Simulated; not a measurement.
Starting cell, TlI (CsCl type):

```yaml
crystal:
  lattice:
    - [4.13681, 0.00000, 0.00000]
    - [0.00000, 4.13681, 0.00000]
    - [0.00000, 0.00000, 4.13681]
  atoms:
    - { symbol: Tl, position: [0.00000, 0.00000, 0.00000] }
    - { symbol: I, position: [0.50000, 0.50000, 0.50000] }
```

In this cell atom 2 (I, nearest neighbour Tl at 3.583 Å; its periodic images, 4.1 Å or more away, move with it) is moved by u·(0.707, 0.707, 0.000) + v·(0.000, 0.000, 1.000); the rest is frozen.

Level of theory: PBEsol (plane waves to 420 eV, PAW, scalar-relativistic). k mesh 7×7×7 (Γ-centred), Fermi-Dirac smearing 0.05 eV. Energies are smeared free energies. Spin-orbit coupling is left out, though I and Tl are heavy. TlI was relaxed with its symmetry unable to fall.

Changes of ΔE (meV/cell) from the point u = 0.000 Å, v = 0.000 Å when one coordinate moves alone (two changes are said to add if the coupling is within 5 % of the smaller one, nearly so within 20 %):

```
point                      change
-------------------------  ------
u = 0.000 Å, v = -0.540 Å   72.37
u = 0.000 Å, v = -0.360 Å   25.71
u = 0.000 Å, v = -0.180 Å    5.25
u = -0.540 Å, v = 0.000 Å   86.30
u = -0.360 Å, v = 0.000 Å   27.89
u = -0.180 Å, v = 0.000 Å    5.36
u = 0.180 Å, v = 0.000 Å     5.36
u = 0.360 Å, v = 0.000 Å    27.89
u = 0.540 Å, v = 0.000 Å    86.30
u = 0.000 Å, v = 0.180 Å     5.25
u = 0.000 Å, v = 0.360 Å    25.71
u = 0.000 Å, v = 0.540 Å    72.37
```

Problem. What is the change at u = -0.180 Å, v = -0.360 Å, where both move, and how far is it from the sum?

Solution. The sum of the single changes is 5.36 + (25.71) = 31.07; the calculation gives 36.46, so the coupling contributes 5.39 (over 20 % of the smaller single change, not additive).

Problem. Do the two effects add at u = 0.180 Å, v = -0.540 Å? Give the computed change.

Solution. The sum of the single changes is 5.36 + (72.37) = 77.73; the calculation gives 89.93, so the coupling contributes 12.20 (over 20 % of the smaller single change, not additive).

Problem. What is the change at u = 0.360 Å, v = 0.360 Å, where both move, and how far is it from the sum?

Solution. The sum of the single changes is 27.89 + (25.71) = 53.60; the calculation gives 77.13, so the coupling contributes 23.53 (over 20 % of the smaller single change, not additive).

(For displaced atoms, the force is minus the slope of the energy, and its curvature is a force constant, which sets phonon frequencies.)
